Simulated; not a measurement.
## Formation energy of PaMnGe in the BaPtSb-type structure

The computed numbers are results of LDA, scalar-relativistic (collinear spin) in a plane-wave PAW code at 420 eV, Γ-centred 8×8×10 mesh, 0.05 eV Gaussian smearing. The datasets are the program's generated set soft_2.

The start was a prototype's sites filled with these elements, not a measured cell.

It takes space group P-6m2 (No. 187, hexagonal). The conventional cell has a = 4.208 Å, b = 4.208 Å, c = 3.336 Å, α = 90.00°, β = 90.00°, γ = 120.00°. Pa (site symmetry -6m2) is surrounded by 6 Mn at 2.95 Å and 6 Ge at 2.95 Å and 2 Pa at 3.34 Å. Mn (site symmetry -6m2) is surrounded by 3 Ge at 2.43 Å. Ge (site symmetry -6m2) has 3 Mn at 2.43 Å as nearest neighbours. (Shells end 15 % past the nearest neighbour.)

The elements were computed in their standard states with the same datasets, cutoff and functional (metals past bismuth relaxed, though not below 94.5 % of their measured volumes, the rest of the way estimated from pressure and bulk modulus). The compound's run is ferromagnetic, with site spin moments Pa -0.10; Mn 0.88 μB. Absolute energies hang on the potentials; compare differences alone.

Energy of the relaxed cell (3 atoms, smearing extrapolated to zero): -21336.697 eV. Elements, in eV/atom: Pa -13278.857, Mn -3841.376, Ge -4215.720.

Question: What is the formation energy?

Answer: [-21336.697 − (1 × -13278.857 + 1 × -3841.376 + 1 × -4215.720)] / 3 = -0.25 eV/atom, or -24 kJ per mole of atoms.

The value is for 0 K, without zero-point energy. A negative value shows stability against the elements alone, not against other compounds or structures.

Scalar-relativistic only: spin–orbit splittings of the heavy atoms' levels are missing. The run wasn't fully tested for a lower electronic state. Site moments are of spin, integrated over atomic spheres.

Run time: the run behind this (3 atoms in its input, 2 SCF iterations) took 32 s on 4 threads (processor not recorded). The program was a development build.
